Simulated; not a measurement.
PbS (rock salt)

```
PbS
1.0
    0.00000     2.95135     2.95135
    2.95135     0.00000     2.95135
    2.95135     2.95135     0.00000
Pb S
1 1
Direct
  0.50000   0.50000   0.50000
  0.00000   0.00000   0.00000
```

The volume is varied about the relaxed value V₀ at fixed cell shape. Symmetry pins the atoms to their sites.

Level of theory: PBEsol (plane waves to 420 eV, PAW, scalar-relativistic). k mesh 10×10×10 (Γ-centred), Fermi-Dirac smearing 0.05 eV. Energies are smeared free energies. PbS was relaxed with its symmetry unable to fall. Spin-orbit coupling is left out, though Pb is heavy. The relaxation of PbS began in P3_121 and ended in this group. The zero of ΔE is the relaxed starting cell.

```json
[
 {"V (Å³/atom)": "23.137", "ΔE (meV/atom)": "57.2"},
 {"V (Å³/atom)": "23.780", "ΔE (meV/atom)": "30.7"},
 {"V (Å³/atom)": "24.422", "ΔE (meV/atom)": "13.0"},
 {"V (Å³/atom)": "25.065", "ΔE (meV/atom)": "3.1"},
 {"V (Å³/atom)": "25.708", "ΔE (meV/atom)": "0.0"},
 {"V (Å³/atom)": "26.350", "ΔE (meV/atom)": "2.9"},
 {"V (Å³/atom)": "26.993", "ΔE (meV/atom)": "11.0"},
 {"V (Å³/atom)": "27.636", "ΔE (meV/atom)": "23.8"},
 {"V (Å³/atom)": "28.278", "ΔE (meV/atom)": "40.6"}
]
```

Question: What is the fitted pressure derivative B₀′?

Answer: 4.2.

Question: What bulk modulus B₀ follows from a third-order Birch-Murnaghan fit?

Answer: 59.5 GPa. Check by three points about V = 25.708 Å³/atom, step 0.643: d²E/dV² ≈ (3.1 − 2·0.0 + 2.9) meV / 0.643² = 0.0145 eV/Å⁶, and V·d²E/dV² × 160.2 = 59.8 GPa.

(A scan under strain: stresses follow from slopes of the energy per volume, elastic moduli from its curvatures.)
